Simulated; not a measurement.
A starting guess for PdRhN$_{2}$:

```xyz
4
Lattice="1.4154 0.8172 5.9527 -1.4154 0.8172 5.9527 0.0000 -1.6344 5.9527" Properties=species:S:1:pos:R:3 pbc="T T T"
Rh     0.0000     0.0000     8.9291
Pd     0.0000     0.0000     0.0000
N      0.0000     0.0000    15.8537
N      0.0000     0.0000     2.0044
```

Spin-polarised; directions of the starting spins, atom by atom: ↑ 0 0 0.

### Question
What pressure and largest force component does DFT-PBEsol with PAW potentials find here?

### Answer
38.6 GPa and 4.05 eV/Å.

### Question
Cell and atoms are relaxed under the start's symmetry. What changes?

### Answer
The volume grows by 10.2 % and the energy changes by -218 meV/atom; space group R-3m. Structure at the end of this first relaxation, on a coarse k-mesh:
```xyz
4
Lattice="1.4703 0.8489 6.0809 -1.4703 0.8489 6.0809 0.0000 -1.6977 6.0809" Properties=species:S:1:pos:R:3 pbc="T T T"
Rh     0.0000     0.0000     9.1214
Pd     0.0000     0.0000     0.0000
N      0.0000     0.0000    16.3034
N      0.0000     0.0000     1.9394
```

The start of the workflow was typed in or built on a structure type; neither database checked (COD, Materials Project) lists it. Whether it is the stable phase at ambient conditions was not checked. Symmetry was held in the PBEsol relaxation; whether a distortion lowers the energy is not shown. The workflow began spin-polarised and lost its moments.

Potentials: the later of the program's two PAW sets.
